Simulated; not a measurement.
**AcO: what a change of element does**

All numbers are results of PBEsol, scalar-relativistic (spin polarisation where moments were expected) in a plane-wave PAW code at 600 eV, Gaussian smearing of 0.05 eV, not measurements.

AcO was relaxed to zero pressure in the PtS-type structure, built from a prototype.

It takes space group P4_2/mmc (No. 131, tetragonal). The conventional cell has a = 3.968 Å, b = 3.968 Å, c = 6.102 Å, α = 90.00°, β = 90.00°, γ = 90.00°. Ac (site symmetry mmm) has 4 O at 2.50 Å as nearest neighbours. Around O (site symmetry -4m2) lie 4 Ac at 2.50 Å. Neighbours are those within 15 % of a site's shortest distance, so a longer bond may be listed from one end only.

Results for AcO: a (Å) 3.968, c (Å) 6.102, V (Å³/atom) 24.02, shortest unlike bond (Å) 2.50, gap (eV) metal, B0 (GPa) 82, E_f (eV/atom) -2.75.

Task: All O is replaced by S and the cell relaxed again in the same space group. What comes out?

Result: AcS: a (Å) 4.482, c (Å) 7.413, V (Å³/atom) 37.22, shortest unlike bond (Å) 2.91, gap (eV) metal, B0 (GPa) 45, E_f (eV/atom) -1.60.

The volume changes by +55.0 %, or +15.7 % in mean length, and the shortest unlike bond by 0.41 Å. The bulk modulus goes from 82.3 to 45.2 GPa, as V^−1.4: with like bonding the larger cell is the softer. The formation energy moves by 1.15 eV/atom, so AcO is the more strongly bound against its own elements. That goes with its larger difference in electronegativity (Pauling: O 3.44, S 2.58, Ac 1.10).

Whether AcO and AcS form in this structure isn't claimed. Spin–orbit coupling is left out, which matters for the heaviest elements here. The PAW datasets were made for PBE. E_f is the formation energy from the elements run alike, at 0 K, without zero-point energy or any correction for the binding of gas molecules or dispersion between the molecules, chains or layers of the solid elements; it is good to about 0.01 eV/atom as a calculation.

All runs used the PAW datasets of the set soft_2.

Wall times with 4 atoms in the input, where recorded: PBEsol fixed-volume relaxation (5 runs), 13 to 29 s each; PBEsol single point (2 runs), 27 to 35 s each. They ran on 4 threads of Arm Neoverse V1 (where recorded). Launch command: `dft run input.yaml --threads 4 --pin off --max-ram 4096MiB --backend cpu --events-out ev --progress --plain --runs-dir out`. Each time covers all that its run computed. Some hosts were shared, and the program was a development build.
